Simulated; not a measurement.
Formation energies at 0 K from plane-wave PAW PBE, against the elements in the same set-up, with no fitted corrections:

| phase | ΔH_f (eV/atom) |
|---|---|
| La3In, Cu3Au type | -0.301 |
| LaIn, CsCl type | -0.517 |
| LaIn2, Imma (La on 4e, In on 8h) | -0.520 |
| La2In, P6_3/mmc (La on 2a, La on 2d, In on 2c) | -0.364 |

**Question.** Is LaIn3, Cu3Au type stable against these phases and the elements? Estimate its formation energy too.

**Answer.** Its ΔH_f is -0.489 eV/atom. The lowest competing mixture is 0.75 LaIn2 + 0.25 In (fractions of atoms) at -0.390 eV/atom, so it lies 99 meV/atom below it and is stable within this set. The full set behind this holds at least three quarters of the ordered compounds of these elements in the selection from the Crystallography Open Database that was checked; others could change the result.

Standing as an ambient phase not checked: LaIn3, Cu3Au type; La3In, Cu3Au type; LaIn, CsCl type; LaIn2, Imma (La on 4e, In on 8h); La2In, P6_3/mmc (La on 2a, La on 2d, In on 2c). Began spin-polarised and lost the moments: La2In, P6_3/mmc (La on 2a, La on 2d, In on 2c). All cells were relaxed under the symmetry of their starts (and spin orders); stability against distortions was not tested throughout. Spin–orbit coupling is left out wherever it is not named.

Potentials: the later of the program's two PAW sets.

Formation energies count from the lowest solids of the elements computed at the same level, not from gases.
